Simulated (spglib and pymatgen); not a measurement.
**HgSe in F-43m**

Space group F-43m (No. 216); a = 6.193 Å, b = 6.193 Å, c = 6.193 Å, α = 90.00°, β = 90.00°, γ = 90.00°

```json
[
 {"atom": "Hg", "site": "4a", "symmetry": "-43m", "x": "0.0000", "y": "0.0000", "z": "0.0000"},
 {"atom": "Se", "site": "4d", "symmetry": "-43m", "x": "0.7500", "y": "0.7500", "z": "0.7500"}
]
```

### Question
What layers does a cut along (111) meet, and what is the surface unit cell?

### Answer
Surface mesh 4.379 Å × 4.379 Å, angle 120.0°, area 16.61 Å². The stacking repeats (up to a lateral shift) every 3.575 Å. Layers (atoms within 0.1 Å grouped), per mesh:

```tsv
layer	height (Å)	atoms	gap to next (Å)
1	0.00	Hg	0.89
2	0.89	Se	2.68
```

Coordinates from mp-820 of the Materials Project (computed, not measured). (spglib and pymatgen; tolerance 0.01 Å.)
